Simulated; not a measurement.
SiO$_{2}$:
```yaml
crystal:
  lattice:
    - [5.03055, 0.00000, 0.00000]
    - [0.00000, 5.03055, 0.00000]
    - [0.00000, 0.00000, 7.01403]
  atoms:
    - { symbol: Si, position: [0.20231, 0.20231, 0.00000] }
    - { symbol: Si, position: [0.29769, 0.70231, 0.75000] }
    - { symbol: Si, position: [0.79769, 0.79769, 0.50000] }
    - { symbol: Si, position: [0.70231, 0.29769, 0.25000] }
    - { symbol: O, position: [0.60113, 0.73974, 0.67794] }
    - { symbol: O, position: [0.76026, 0.10113, 0.42794] }
    - { symbol: O, position: [0.39887, 0.26026, 0.17794] }
    - { symbol: O, position: [0.23974, 0.89887, 0.92794] }
    - { symbol: O, position: [0.10113, 0.76026, 0.57206] }
    - { symbol: O, position: [0.26026, 0.39887, 0.82206] }
    - { symbol: O, position: [0.89887, 0.23974, 0.07206] }
    - { symbol: O, position: [0.73974, 0.60113, 0.32206] }
```

Tensor components refer to the Cartesian frame of this cell.

**Question.** Give the high-frequency dielectric tensor and the Born effective charge tensors of the independent atoms from DFPT, the unnamed program at the PBEsol level (PAW).

**Answer.** 
ε∞:
```
2.28  0.00  0.00
0.00  2.28  0.00
0.00  0.00  2.26
```
Z* of atom 1 (Si), rows: field, columns: displacement, in e:
```
 3.35   0.02   0.20
 0.02   3.35  -0.20
-0.35   0.35   3.31
```
Z* of atom 5 (O), rows: field, columns: displacement, in e:
```
-2.33  -0.22   0.85
-0.15  -1.02   0.07
 0.85   0.21  -1.65
```

Space group P4_32_12. The workflow started from a Materials Project entry (that database holds measured and hypothetical structures alike); the Crystallography Open Database files this formula in space group No. 96, but the cells were not matched. It is not the phase usual at ambient conditions (space group No. 92, 152, 154). Symmetry was held in the PBEsol relaxation; its stability against distortions is not shown here.

Potentials: the later of the program's two PAW sets.
